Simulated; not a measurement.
Phonons of hypothetical TaN (space group Pm-3m) at Γ, X = (0.5, 0.0, 0.0), M = (0.5, 0.5, 0.0), R = (0.5, 0.5, 0.5).

hypothetical TaN (space group Pm-3m)

```yaml
crystal:
  lattice:
    - [4.24975, 0.00000, 0.00000]
    - [0.00000, 4.24975, 0.00000]
    - [0.00000, 0.00000, 4.24975]
  atoms:
    - { symbol: Ta, position: [0.00000, 0.50000, 0.50000] }
    - { symbol: Ta, position: [0.50000, 0.00000, 0.50000] }
    - { symbol: Ta, position: [0.50000, 0.50000, 0.00000] }
    - { symbol: N, position: [0.50000, 0.00000, 0.00000] }
    - { symbol: N, position: [0.00000, 0.50000, 0.00000] }
    - { symbol: N, position: [0.00000, 0.00000, 0.50000] }
```

Level of theory: PBE (plane waves to 420 eV, PAW, scalar-relativistic). Harmonic phonons by density-functional perturbation theory on a 12×12×12 k mesh, in cm⁻¹ and rounded to 5; i marks imaginary ones, q is in fractions of the reciprocal vectors of the cell shown, and the three acoustic modes at Γ are left out. Spin-orbit coupling is left out, though Ta is heavy. TaN is run without spin polarisation. TaN was placed on the given prototype; in this space group it isn't among the measured cells at hand, so it is a hypothetical phase, unless it forms under other conditions; the measured ambient cells at hand have space group No. 189. TaN was relaxed with its symmetry unable to fall.

| q | wavenumbers (cm⁻¹) |
|---|---|
| Γ | 130 (×3), 170 (×3), 325 (×3), 540 (×3), 540 (×3) |
| X = (0.5, 0.0, 0.0) | 40 (×2), 70 (×2), 100, 130, 155 (×2), 160, 325 (×2), 385, 470 (×2), 515 (×2), 570, 605 |
| M = (0.5, 0.5, 0.0) | 50i, 65 (×2), 85, 115, 130, 135 (×2), 190, 335, 390, 410, 450 (×2), 520, 560 (×2), 635 |
| R = (0.5, 0.5, 0.5) | 85i (×3), 75 (×2), 175, 210 (×3), 330 (×2), 450, 490 (×3), 635 (×3) |

The structure is unstable at this level: the lowest mode is 85i cm⁻¹ at R = (0.5, 0.5, 0.5).

Highest mode: 635 cm⁻¹ at M = (0.5, 0.5, 0.0), with the top modes at R almost level with it.
